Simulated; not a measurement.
Here is the system:

In$_{2}$Si$_{2}$O$_{7}$:
```
In2Si2O7
1.0
    3.28289     4.27854     0.00000
   -3.28289     4.27854     0.00000
   -1.01550     0.00000     4.57461
In Si O
2 2 7
Cartesian
  0.00000   5.92961   0.00000
  0.00000   2.62747   0.00000
 -2.23685   4.27854   1.87834
  1.22136   4.27854   2.69627
  0.93707   2.93188   3.57197
 -1.95257   5.62521   1.00264
 -1.95257   2.93188   1.00264
  0.93707   5.62521   3.57197
 -0.50775   0.00000   2.28730
  0.41642   4.27854   1.28871
 -1.43192   4.27854   3.28590
```

This is the LDA-relaxed structure. Tensor components refer to the Cartesian frame of this cell.

Problem. All from LDA in a plane-wave PAW code, unless another level is named. Predict the electronic dielectric constant ε∞ (DFPT).

Solution. 3.66 (xx), 3.46 (yy), 3.32 (zz).

Problem. Next, the Born charges (a third of the trace)?

Solution. In +3.33, Si +3.51, O -2.00 to -1.93 e.

Space group C2/m. The workflow started from a Materials Project entry (that database holds measured and hypothetical structures alike); the Crystallography Open Database files this formula in space group No. 12, but the cells were not matched. Whether it is the stable phase at ambient conditions was not checked. The cell was relaxed with LDA under the symmetry of its start; phonons on a q-mesh show no instability. Scalar-relativistic: spin–orbit coupling is off unless named, which matters more the heavier the elements.

Potentials: the later of the program's two PAW sets.
